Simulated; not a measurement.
Input for the program (plane-wave DFT, PAW):

```yaml
crystal:
  lattice:
    - [5.8283651075, 0.0, 0.23111008]
    - [0.0, 5.771974248, 0.0]
    - [0.23111008, 0.0, 5.5861617437]
  atoms:
    - { symbol: K, position: [0.4940646494, 0.0, -0.0015431156] }
    - { symbol: K, position: [0.0003368225, 0.5, 0.0050710217] }
    - { symbol: K, position: [0.0060368588, 0.0, 0.4991146931] }
    - { symbol: Ag, position: [0.4995616693, 0.5, 0.4973574008] }
basis:
  ecutwfc: 420
kpoints:
  mp_grid: { grid: [6, 6, 8] }
hamiltonian:
  xc: pbesol
scf:
  occupations: { method: gaussian, width: 0.1 }
output:
  forces: true
  stress: true
  eigenvalues: true
  populations: true
```

Run as
```bash
dft run input.yaml --threads 1 --pin off --max-ram 1331MiB --backend cpu --events-out ev --progress --plain --runs-dir out
```

Computed with DFT PBEsol, scalar-relativistic, plane waves, PAW.

From the run's log, abridged (iterations and final results):

```
SCF iter   1: F=—  HF=-12069.579926 eV  |F-HF|=—  |Δ(HF+E_count)|=         —  Δρ=2.06e-3  dr2=6.86e-3  ethr=1.77e-3  ⟨swp⟩=6.3  Hψ=12273  notcnv=0
SCF iter   2: F=—  HF=-12069.579663 eV  |F-HF|=—  |Δ(HF+E_count)|=   2.63e-4  Δρ=9.81e-4  dr2=2.71e-3  ethr=1.49e-5  ⟨swp⟩=3.0  Hψ=6466  notcnv=0
SCF iter   3: F=—  HF=-12069.579131 eV  |F-HF|=—  |Δ(HF+E_count)|=   5.32e-4  Δρ=4.41e-4  dr2=7.68e-4  ethr=5.88e-6  ⟨swp⟩=3.0  Hψ=4518  notcnv=0
SCF iter   4: F=—  HF=-12069.578967 eV  |F-HF|=—  |Δ(HF+E_count)|=   1.64e-4  Δρ=1.67e-4  dr2=1.22e-4  ethr=1.67e-6  ⟨swp⟩=3.0  Hψ=5106  notcnv=0
SCF iter   5: F=—  HF=-12069.578958 eV  |F-HF|=—  |Δ(HF+E_count)|=   8.89e-6  Δρ=4.26e-5  dr2=7.26e-6  ethr=2.65e-7  ⟨swp⟩=2.0  Hψ=3583  notcnv=0
SCF iter   6: F=—  HF=-12069.578991 eV  |F-HF|=—  |Δ(HF+E_count)|=   3.25e-5  Δρ=1.04e-5  dr2=5.13e-7  ethr=1.58e-8  ⟨swp⟩=2.0  Hψ=3584  notcnv=0
SCF iter   7: F=-12069.578991 eV  HF=-12069.578991 eV  |F-HF|=2.34e-8  |Δ(HF+E_count)|=   6.97e-8  Δρ=2.46e-6  dr2=5.01e-8  ethr=2.17e-10  ⟨swp⟩=7.6  Hψ=12782  notcnv=0
SCF 1 converged in 7 iterations: F = -12069.578991 eV  dr2 = 5.01e-8
SCF converged after 7 iterations
Free energy (F): -12069.578991 eV
Harris-Foulkes:  -12069.578991 eV  (|F-HF|=2.34e-8)
Internal energy: -12069.570299 eV  (E = F + TS)
E sigma→0 (E₀):  -12069.574645 eV
Entropy (-TS):   -0.008691 eV (-2.173 meV/atom)
Fermi energy:    3.937101 eV
--- Per-component energies (eV) ---
  E_band       = -841.294928
  E_kinetic    = 1285.537484
  E_local      = -6008.207272  (includes V_loc(G=0)·N_el)
  E_nonlocal   = 124.999505
  E_hartree    = 2489.088125
  E_xc         = -579.354767
  E_vxc        = -718.965506  (∫ρ·V_xc dr)
  E_paw        = -6121.710044  (= ΣΔE_a)
  E_vpaw       = -502.838464  (= ΣTr[D̂ρ^β])
  E_aug_tail   = 0.000282  (compensation charges beyond the density's cutoff)
  E_ewald      = -3260.570007
  E_core_change = 0.646395  (= ΣΔE_core)
  E_smearing   = -0.008691  (= −TS)
--- Forces (eV/Å), atoms counted from 1 ---
  atom   1  K      0.07057781     0.00000000    -0.01247671
  atom   2  K     -0.02303148     0.00000000    -0.01356520
  atom   3  K     -0.03390134     0.00000000     0.02464851
  atom   4  Ag    -0.01361385     0.00000000     0.00139796
--- Stress (GPa, compression-positive) ---
       -0.336324       0.000000      -0.351013
        0.000000      -0.363443       0.000000
       -0.351013       0.000000      -0.127221
  P = ⅓ Tr σ = -0.2757 GPa (-2.757 kbar)
--- Band table (eV; the first three rows and the last of 104) ---
  k-point 0: bands = ["-87.4568", "-50.9750", "-50.9684", "-50.9626", "-27.8742", "-27.8038", "-27.7881", "-11.5545", "-11.4963", "-11.4686", "-11.3646", "-11.3554", "-11.3204", "-11.3013", "-11.2900", "-11.2832", "0.0608", "0.0652", "0.0883", "0.0981", "0.1015", "0.7879", "4.0039", "5.6966", "5.7617", "5.8782", "6.0451", "6.0901"]
  k-point 1: bands = ["-87.4568", "-50.9750", "-50.9684", "-50.9626", "-27.8737", "-27.8043", "-27.7881", "-11.5468", "-11.4906", "-11.4648", "-11.3674", "-11.3597", "-11.3235", "-11.3077", "-11.2915", "-11.2858", "0.0638", "0.0711", "0.0888", "0.0987", "0.1019", "0.8705", "3.9635", "5.3394", "5.6870", "5.7522", "5.9682", "6.8105"]
  k-point 2: bands = ["-87.4568", "-50.9750", "-50.9684", "-50.9626", "-27.8725", "-27.8054", "-27.7882", "-11.5249", "-11.4746", "-11.4541", "-11.3774", "-11.3729", "-11.3316", "-11.3273", "-11.2947", "-11.2890", "0.0702", "0.0845", "0.0901", "0.1012", "0.1028", "1.1106", "3.6495", "5.0067", "5.6716", "5.7292", "6.2022", "6.8979"]
  k-point 103: bands = ["-87.4568", "-50.9750", "-50.9684", "-50.9626", "-27.8709", "-27.8019", "-27.7927", "-11.6058", "-11.4834", "-11.4809", "-11.4117", "-11.3335", "-11.3112", "-11.2885", "-11.2885", "-11.2627", "0.0612", "0.0621", "0.0737", "0.1280", "0.1371", "2.3406", "4.6033", "4.6617", "4.9036", "4.9430", "5.0965", "5.1532"]
--- Löwdin populations: 4 sites ---
  site symbol q [e]
     0      K      8.7588
     1      K      8.7589
     2      K      8.7730
     3     Ag     19.5191
  spilling = 0.004134 (of n_electrons = 46.000000)
```

Self-consistency was reached.

Timing: the PBEsol single point behind this (4 atoms in its input) took 93 s on one thread (processor not recorded). The program was a development build.
